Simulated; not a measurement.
**How far is this GeAs5 from the hull?**

Level of theory: DFT PBE, scalar-relativistic, plane waves, PAW. All cells share a 420 eV cutoff and Γ-centred k meshes spaced at most about 0.3 Å⁻¹ (about 0.25 or finer for metals, 2π included). No spin polarisation.

The zero of energy is the elements' standard structures at the same level; no fitted shifts are applied.

These are static total energies at zero pressure. No dispersion correction is applied, so the spacing and binding between layers, chains or molecules are poorly described (GeAs2 Pbam). In GeAs5 P6/mmm an odd number of electrons in the primitive cell allows no gap without spin; a larger cell or a magnetic state could open one. The reference form of As is held partly by dispersion forces, which this level lacks.

The competitors are the elements and 4 reference phases of this chemical system (from databases or known types: Ge3As4, GeAs, GeAs2, GeAs3), relaxed at the same level; other known phases may be missing.

The candidate was reached from: random cell.

```
Ge As
1.0
     4.85140    0.00000    0.00000
    -2.42570    4.20143    0.00000
     0.00000    0.00000    9.73427
Ge As
1 5
Direct
  0.00000 0.00000 0.00000
  0.00000 0.00000 0.50000
  0.33333 0.66667 0.00000
  0.66667 0.33333 0.00000
  0.00000 0.00000 0.73409
  0.00000 0.00000 0.26591
```

**Question.** Is it stable, and against what?

**Answer.** Not stable. Its formation energy is 0.855 eV/atom. The lowest competing mixture at this composition is this:

```tsv
phase	space group	source	share of atoms	ΔE_f (eV/atom)
As	-	element	0.5000	-0.0010
GeAs2	Pbam (No. 55)	Materials Project	0.5000	-0.053
```

The lowest database cell of As (-0.0010) lies slightly below the reference, hence the non-zero entry.

The mixture lies at -0.027 eV/atom, and the candidate lies 0.88 eV/atom above it. The candidate matches no cell in the subsets of the Crystallography Open Database and the Materials Project at hand. A phase this far over the hull is unlikely to be made. It holds As–As units of three or more atoms (shortest 2.28 Å).
